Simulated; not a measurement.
Hf3Ge:
```yaml
crystal:
  lattice:
    - [0.00000, 3.41201, 3.41201]
    - [3.41201, 0.00000, 3.41201]
    - [3.41201, 3.41201, 0.00000]
  atoms:
    - { symbol: Ge, position: [0.00000, 0.00000, 0.00000] }
    - { symbol: Hf, position: [0.50000, 0.50000, 0.50000] }
    - { symbol: Hf, position: [0.25000, 0.25000, 0.25000] }
    - { symbol: Hf, position: [0.75000, 0.75000, 0.75000] }
```

Relaxed with HSE06. Special points in fractions of this cell's reciprocal vectors: Γ (0.000, 0.000, 0.000); X (0.500, 0.000, 0.500); U (0.625, 0.250, 0.625); K (0.375, 0.375, 0.750); L (0.500, 0.500, 0.500); W (0.500, 0.250, 0.750).

Task: List the band energies nearest the Fermi level at these points for HSE06 in a plane-wave PAW code.

Result: In eV from the Fermi level; about four levels below and three above (degenerate sets whole), none deeper than 8.9 eV; points with the same levels are listed once.

```tsv
k	below	above
Γ	-1.12 -0.19 -0.19 -0.19	4.13 4.13 4.13
X	-2.49 -2.49 -0.64 -0.18 -0.18	1.73 2.07 2.07
U	-3.04 -3.04 -1.16 -0.95	0.23 0.65 1.01
L	-0.77 -0.77 -0.21 -0.21 -0.16	1.73 1.73 4.07
W	-3.75 -2.51 -1.01 -1.01	0.08 1.06 1.06
```

Space group Fm-3m. The cell is a constructed one: a structure type filled with these elements; neither database checked (COD, Materials Project) lists it. Whether it is the stable phase at ambient conditions was not checked. Symmetry was held in the HSE06 relaxation; its stability against distortions is not shown here. No spin polarisation was allowed. The hybrid run found no gap, on a coarse k-mesh. Spin–orbit coupling is left out wherever it is not named.

Potentials: the later of the program's two PAW sets.
